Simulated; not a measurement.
**Ba₂SnSe₄: ¹³⁷Ba nuclear quadrupole resonance**

Cell: a Materials Project structure (computed, not necessarily an observed phase), taken as it stands.

```cif
data_Ba2SnSe4
_symmetry_space_group_name_H-M 'P2_1/c'
_symmetry_Int_Tables_number 14
_cell_length_a 8.6473
_cell_length_b 9.4076
_cell_length_c 12.5785
_cell_angle_alpha 90.000
_cell_angle_beta 114.132
_cell_angle_gamma 90.000
loop_
_atom_site_label
_atom_site_type_symbol
_atom_site_symmetry_multiplicity
_atom_site_Wyckoff_symbol
_atom_site_fract_x
_atom_site_fract_y
_atom_site_fract_z
Ba1 Ba 4 e 0.9059 0.8847 0.1565
Ba5 Ba 4 e 0.5344 0.8481 0.3404
Sn Sn 4 e 0.1952 0.8135 0.5065
Se13 Se 4 e 0.2394 0.8819 0.7118
Se17 Se 4 e 0.2370 0.0201 0.3906
Se21 Se 4 e 0.9110 0.6911 0.3940
Se25 Se 4 e 0.4225 0.6302 0.5416
```

One atom of each set is listed.

Method: Kohn–Sham DFT, PBE, plane waves and PAW, scalar-relativistic, 420 eV cutoff, Γ-centred 4×3×3 k-points, Fermi–Dirac smearing 0.02 eV.

¹³⁷Ba: I = 3/2, Q = 236.0 mb (year-2017 value). Static lattice, zero field.

Question: At which frequencies do the ¹³⁷Ba NQR lines lie?

Answer: For I = 3/2 there is one line, ν = (|C_Q|/2)(1 + η²/3)^½.

| site | atoms | V_zz (10²¹ V/m²) | C_Q (MHz) | η | line frequencies (MHz) |
| --- | --- | --- | --- | --- | --- |
| Ba1 | 4 | 5.56 | 31.7 | 0.67 | 17.0 |
| Ba5 | 4 | 7.84 | 44.7 | 0.69 | 24.1 |

Question: And for Ba-135 (I = 3/2, Q = 153.0 mb) on Ba5?

Answer: C_Q scales with Q to 29.0 MHz, with lines at 15.6 MHz.

The largest force is 0.3 eV/Å, so the atoms aren't at the calculated equilibrium and relaxing them would move these values. Without spin–orbit coupling (the program notes it for Ba) the gradients can shift by some per cent, and by up to a factor of two, as the program warns.

The run took 5 min of wall time (9.8 min of CPU time) and 3.6 GiB at its peak, on 2 threads of Intel Xeon Processor @ 2.50GHz (Skylake/Cascade Lake) (x86_64; 62 cores open to the job, memory cap 5.0 GiB, no GPU), a shared host with a load of 0.9 a core.
